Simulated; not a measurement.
# SrMg: course of a relaxation

Computed with DFT PBEsol, scalar-relativistic, plane waves, PAW. Settings: 420 eV cutoff, 10×10×10 k-mesh, Gaussian smearing of 0.10 eV, no spin polarisation.

What was changed: biaxial strain in the a-b plane, c and atoms relaxed: +3.0 %.

Input:

```yaml
crystal:
  lattice:
    - [4.2526055786, 0.0, 0.0]
    - [0.0, 4.2526055786, 0.0]
    - [0.0, 0.0, 4.0544259012]
  atoms:
    - { symbol: Sr, position: [0.5, 0.5, 0.5] }
    - { symbol: Mg, position: [0.0, 0.0, 0.0] }
basis:
  ecutwfc: 420
kpoints:
  mp_grid: { grid: [10, 10, 10] }
hamiltonian:
  xc: pbesol
scf:
  occupations: { method: gaussian, width: 0.1 }
output:
  forces: true
  stress: true
  eigenvalues: true
relax:
  adjacent_minimum: "off"
  f_tol: 0.008
  max_steps: 40
  cell: { stress_tol: 0.05, fix: [a, b, gamma] }
```

F is the free energy. Steps run on the plane waves of an earlier cell, but the last one, and at times one on the way, on a freshly chosen basis, so a repeated geometry can differ a little in energy. The held parts of the cell keep their stress, so P needn't end at zero.

Steps:

```csv
step,F − F(1) (eV),largest force component (eV/Å),V (Å³/atom),P (GPa)
1,0.0000,0.000,36.661,-0.77
2,-0.0002,0.000,36.574,-0.72
3,-0.0003,0.000,36.413,-0.64
4,-0.0003,0.000,36.413,-0.64
```

Relaxed structure:

```cif
data_structure
_symmetry_space_group_name_H-M 'P 1'
_symmetry_Int_Tables_number 1
_cell_length_a 4.2526
_cell_length_b 4.2526
_cell_length_c 4.0270
_cell_angle_alpha 90.000
_cell_angle_beta 90.000
_cell_angle_gamma 90.000
_cell_volume 72.83
loop_
_atom_site_label
_atom_site_type_symbol
_atom_site_fract_x
_atom_site_fract_y
_atom_site_fract_z
_atom_site_occupancy
Sr1 Sr 0.50000 0.50000 0.50000 1
Mg1 Mg 0.00000 0.00000 0.00000 1
```

It takes space group P4/mmm (No. 123, tetragonal). The conventional cell has a = 4.253 Å, b = 4.253 Å, c = 4.027 Å, α = 90.00°, β = 90.00°, γ = 90.00°. Sr (site symmetry 4/mmm) is surrounded by 8 Mg at 3.62 Å and 2 Sr at 4.03 Å. Mg (site symmetry 4/mmm) has 8 Sr at 3.62 Å and 2 Mg at 4.03 Å as nearest neighbours.

The run converged. The run took about 20 core-seconds.